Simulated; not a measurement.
Structures of Pb2C: which is lowest?

Plane-wave DFT with scalar-relativistic PAW potentials, cutoff 500 eV, Γ-centred meshes chosen by cell and gap, Gaussian smearing with energies taken to zero width. Every cell was relaxed (cell and atoms) in a run of its own, within the symmetry of its start. Functional: r2SCAN.

Relaxed structures (starts from databases or built by putting these elements on another compound's sites):
A. R-3m, 3 atoms in the computed cell, a = 3.634 Å, c = 18.305 Å; sites (symmetry × multiplicity) Pb 3m × 6, C -3m × 3; start: built
B. Pnnm, 6 atoms in the computed cell, a = 5.622 Å, b = 6.587 Å, c = 3.664 Å; sites (symmetry × multiplicity) Pb ..m × 4, C ..2/m × 2; start: built

Problem. Rank them by energy. Could pressure change the order?

Solution.
| structure | group | E − E(lowest) (meV/atom) | V (Å³/atom) | gap on mesh (eV) |
| --- | --- | --- | --- | --- |
| A | R-3m | 0.0 | 23.26 | 0.00 |
| B | Pnnm | 212 | 22.62 | 0.00 |

A is lowest, 212 meV/atom under B. The two lowest differ in volume by under 3 %, too little for a first-order estimate of what pressure does to that pair (other pairs aren't weighed here); with rigid cells even 3 % in favour of the higher one would need about 49 GPa. Other structures may lie lower than all of these, and vibrations aren't counted.

Spin-orbit coupling is left out, which matters for the bands of heavy elements. For Tl, Pb and Bi spin-orbit coupling shifts energies too.

Timing: of two timed runs behind this (r2SCAN cell relaxation; inputs of 3 to 6 atoms), the shorter took 3.6 min of wall time and the longer 8.8 min, on one thread of virtual AMD Turin (Zen 5). Launch command: `dft run input.yaml --threads 1 --pin off --max-ram 2560MiB --backend cpu --events-out ev --progress --plain --runs-dir out`. The hosts were shared, so the times are rough. The program was a development build.
